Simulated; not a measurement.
Consider the following.

WS:
```xyz
2
Lattice="3.0787 0.0000 0.0000 -1.5393 2.6662 0.0000 0.0000 0.0000 3.4247" Properties=species:S:1:pos:R:3 pbc="T T T"
W      0.0000     0.0000     0.0000
S      0.0000     1.7775     1.7124
```

This is the PBEsol-relaxed structure.

Problem. All from PBEsol in a plane-wave PAW code, unless another level is named. Predict the electronic character.

Solution. metallic (no gap).

Problem. What about the density of states at the Fermi level?

Solution. 0.90 states/eV per atom (mean over ±0.08 eV).

Problem. And the formation energy from the elements (no fitted shifts)?

Solution. 1 meV/atom.

Problem. Give the gap with spin–orbit coupling.

Solution. none (metallic).

Space group P-6m2. The start of the workflow was typed in or built on a structure type; neither database checked (COD, Materials Project) lists it. Whether it is the stable phase at ambient conditions was not checked. The PBEsol relaxation kept the symmetry of its start; of distortions, only those at the zone centre were tested. The workflow began spin-polarised and lost its moments. The references are the lowest solids computed at this level, not always the standard phases. Scalar-relativistic: spin–orbit coupling is off unless named, which matters more the heavier the elements.

Potentials: the earlier of the program's two PAW sets. The files were generated under PBE; for other functionals the program regenerates the frozen cores, and for LDA and PBEsol the local potential too.
